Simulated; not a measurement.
## F started midway between two neighbours in diamond Ge, 65 atoms, charge −1

Level of theory: DFT, PBEsol, PAW, plane waves.

Command:

```sh
dft run in.yaml --threads 4 --pin off --max-ram 42750MiB --runs-dir r --events-out ev --progress --plain --backend cuda --devices 0, --max-vram 37GiB
```

The input less its lattice and atoms:

```yaml
crystal:
  symmetry: { detect: false }
kpoints:
  mp_grid: { grid: [1, 1, 1], shift: [0.25, 0.25, 0.25] }
hamiltonian:
  xc: pbesol
total_charge: -1
scf:
  occupations: { method: fermi_dirac, width: 0.01 }
relax:
  f_tol: 0.03
  max_steps: 80
  escape_saddle: false
  adjacent_minimum: "off"
output:
  forces: true
  eigenvalues: true
  populations: true
  charged_corrections: { epsilon: 16 }
```

Start:

```xyz
65
Lattice="11.3512 0.0000 0.0000 0.0000 11.3512 0.0000 0.0000 0.0000 11.3512" Properties=species:S:1:pos:R:3 pbc="T T T"
Ge    0.0238    0.0083   11.3348
Ge    0.0042   11.3375    5.6900
Ge    0.0172    5.6640   11.3455
Ge    0.0052    5.6777    5.6732
Ge    5.6492    0.0045    0.0182
Ge    5.6370    0.0092    5.6737
Ge    5.6583    5.6791   11.3138
Ge    5.4441    5.4357    5.4108
Ge    1.4576    1.4259    1.4022
Ge    1.4214    1.3963    7.0944
Ge    1.4180    7.0588    1.3948
Ge    1.4444    7.1202    7.0837
Ge    7.1189    1.3763    1.4242
Ge    7.1194    1.4431    7.1424
Ge    7.1005    7.0973    1.4337
Ge    7.3871    7.3535    7.3491
Ge    2.8406    2.8269   11.3474
Ge    2.8601    2.8425    5.7128
Ge    2.8297    8.4899   11.3371
Ge    2.8521    8.5068    5.6690
Ge    8.5348    2.8146    0.0005
Ge    8.4887    2.8363    5.6486
Ge    8.4997    8.5533    0.0247
Ge    8.5181    8.5279    5.6573
Ge    4.3153    4.2683    1.4308
Ge    4.2191    4.2357    7.1146
Ge    4.2306    9.9509    1.4129
Ge    4.2420    9.9517    7.1101
Ge    9.9540    4.2361    1.3967
Ge    9.9078    4.2288    7.1239
Ge    9.9332    9.9169    1.4071
Ge    9.9421    9.9185    7.1255
Ge    2.8209    0.0166    2.8498
Ge    2.8676    0.0468    8.4921
Ge    2.8619    5.6777    2.8354
Ge    2.8270    5.7098    8.5281
Ge    8.5112    0.0052    2.8601
Ge    8.5113   11.3181    8.5098
Ge    8.5308    5.7045    2.8587
Ge    8.4893    5.7272    8.5278
Ge    4.2110    1.4393    4.2437
Ge    4.2554    1.4050    9.9502
Ge    4.2688    7.1117    4.2766
Ge    4.2018    7.0963    9.9319
Ge    9.9326    1.4063    4.2226
Ge    9.9425    1.4221    9.9413
Ge    9.9512    7.1103    4.2669
Ge    9.9255    7.0972    9.9184
Ge    0.0335    2.8677    2.8208
Ge    0.0069    2.8287    8.5221
Ge    0.0084    8.5177    2.8519
Ge    0.0177    8.4893    8.5084
Ge    5.6752    2.8050    2.8651
Ge    5.6775    2.8595    8.5153
Ge    5.6648    8.4962    2.8377
Ge    5.6463    8.5031    8.4900
Ge    1.4324    4.2508    4.2255
Ge    1.4016    4.2434    9.8866
Ge    1.4390    9.9161    4.2889
Ge    1.4063    9.9261    9.9360
Ge    7.1059    4.2247    4.2340
Ge    7.1038    4.2524    9.9657
Ge    7.1154    9.9327    4.2279
Ge    7.1487    9.9405    9.9245
F     6.4105    6.4119    6.3963
```

Steps:

```tsv
step	energy less the first (eV)	largest force component (eV/Å)
start	0.000	4.230
1	-1.557	2.120
2	-2.046	0.201
3	-2.057	0.050
4	-2.060	0.008
```

A structure on the way, about -2.05 eV from the start:

```
Ge F
1.0
    11.35118    0.00000    0.00000
     0.00000   11.35118    0.00000
     0.00000    0.00000   11.35118
Ge F
64 1
Direct
  0.00016 0.99997 0.99970
  0.00102 0.00053 0.49915
  0.00095 0.49907 0.00047
  0.00070 0.49962 0.49960
  0.49927 0.00077 0.00074
  0.49980 0.00026 0.49966
  0.49964 0.49966 0.00031
  0.46556 0.46530 0.46532
  0.12586 0.12535 0.12535
  0.12459 0.12402 0.62587
  0.12474 0.62549 0.12400
  0.12533 0.62555 0.62545
  0.62611 0.12412 0.12432
  0.62573 0.12490 0.62549
  0.62587 0.62556 0.12467
  0.66005 0.65965 0.65970
  0.24924 0.24920 0.99796
  0.24513 0.24473 0.49753
  0.25016 0.74885 0.99954
  0.25009 0.74916 0.50024
  0.74887 0.25000 0.99966
  0.74926 0.24974 0.50013
  0.75101 0.75107 0.00120
  0.75838 0.75773 0.49873
  0.37475 0.37418 0.12424
  0.36726 0.36708 0.62629
  0.37646 0.87501 0.12547
  0.37651 0.87528 0.62515
  0.87535 0.37632 0.12542
  0.87572 0.37609 0.62505
  0.87669 0.87612 0.12738
  0.88030 0.88022 0.62789
  0.24936 0.99791 0.24905
  0.25038 0.99959 0.74890
  0.24542 0.49738 0.24516
  0.25010 0.50027 0.74889
  0.74917 0.99952 0.25019
  0.75095 0.00139 0.75079
  0.74944 0.50037 0.24957
  0.75826 0.49874 0.75802
  0.37453 0.12396 0.37441
  0.37652 0.12573 0.87511
  0.36756 0.62662 0.36721
  0.37616 0.62496 0.87554
  0.87561 0.12571 0.37638
  0.87629 0.12740 0.87622
  0.87586 0.62488 0.37603
  0.88046 0.62813 0.88011
  0.99836 0.24905 0.24882
  0.99991 0.24974 0.74863
  0.00015 0.74839 0.24982
  0.00153 0.75076 0.75049
  0.49775 0.24477 0.24522
  0.50030 0.24979 0.74885
  0.50044 0.74897 0.24958
  0.49908 0.75772 0.75816
  0.12439 0.37419 0.37444
  0.12585 0.37628 0.87479
  0.12583 0.87495 0.37613
  0.12741 0.87605 0.87608
  0.62682 0.36741 0.36697
  0.62505 0.37612 0.87546
  0.62525 0.87520 0.37615
  0.62794 0.88041 0.88014
  0.56263 0.56236 0.56298
```

End:

```xyz
65
Lattice="11.3512 0.0000 0.0000 0.0000 11.3512 0.0000 0.0000 0.0000 11.3512" Properties=species:S:1:pos:R:3 pbc="T T T"
Ge    0.0021   11.3499   11.3501
Ge    0.0142    0.0111    5.6679
Ge    0.0154    5.6684    0.0117
Ge    0.0084    5.6710    5.6710
Ge    5.6714    0.0124    0.0116
Ge    5.6745    0.0049    5.6712
Ge    5.6745    5.6710    0.0051
Ge    5.2688    5.2659    5.2657
Ge    1.4248    1.4212    1.4208
Ge    1.4112    1.4068    7.1026
Ge    1.4124    7.1020    1.4083
Ge    1.4186    7.1003    7.1000
Ge    7.1064    1.4079    1.4085
Ge    7.1040    1.4150    7.0999
Ge    7.1041    7.1004    1.4145
Ge    7.5077    7.5031    7.5044
Ge    2.8316    2.8290   11.3309
Ge    2.7821    2.7787    5.6541
Ge    2.8406    8.5005   11.3456
Ge    2.8374    8.5037    5.6779
Ge    8.5036    2.8372   11.3457
Ge    8.5065    2.8348    5.6778
Ge    8.5268    8.5240    0.0073
Ge    8.6057    8.6025    5.6632
Ge    4.2522    4.2482    1.4133
Ge    4.1698    4.1664    7.1063
Ge    4.2738    9.9341    1.4249
Ge    4.2723    9.9374    7.0942
Ge    9.9374    4.2703    1.4249
Ge    9.9414    4.2683    7.0940
Ge    9.9471    9.9431    1.4411
Ge    9.9936    9.9905    7.1158
Ge    2.8318   11.3308    2.8279
Ge    2.8409   11.3458    8.5014
Ge    2.7842    5.6546    2.7807
Ge    2.8377    5.6776    8.5024
Ge    8.5047   11.3460    2.8375
Ge    8.5267    0.0074    8.5230
Ge    8.5067    5.6778    2.8333
Ge    8.6083    5.6639    8.6046
Ge    4.2518    1.4126    4.2483
Ge    4.2739    1.4264    9.9340
Ge    4.1716    7.1084    4.1679
Ge    4.2721    7.0935    9.9371
Ge    9.9374    1.4261    4.2705
Ge    9.9465    1.4406    9.9432
Ge    9.9409    7.0934    4.2680
Ge    9.9954    7.1174    9.9919
Ge   11.3343    2.8281    2.8277
Ge   11.3497    2.8366    8.5008
Ge   11.3499    8.5002    2.8370
Ge    0.0107    8.5233    8.5227
Ge    5.6587    2.7799    2.7803
Ge    5.6811    2.8341    8.5022
Ge    5.6814    8.5032    2.8331
Ge    5.6682    8.6039    8.6041
Ge    1.4159    4.2482    4.2481
Ge    1.4289    4.2708    9.9336
Ge    1.4288    9.9342    4.2701
Ge    1.4437    9.9431    9.9431
Ge    7.1111    4.1685    4.1676
Ge    7.0967    4.2685    9.9370
Ge    7.0966    9.9376    4.2679
Ge    7.1199    9.9922    9.9916
F     6.3844    6.3803    6.3935
```

Self-consistency was reached.

Time: 9.7 s of wall time on one NVIDIA H100 with 4 processor threads, on a host shared with other runs; peak host memory 1.6 GiB.

Q: How much energy did the relaxation gain, and which atom moved most?

A: 2.06 eV in 4 steps, from a start with small random displacements (neighbours that lie too close to an added atom are first pushed off); atom 8 (Ge) moved 0.28 Å, the median atom 0.04 Å (drift of the whole cell removed).

The one k point has no symmetry partners, which can distort the end along one axis.
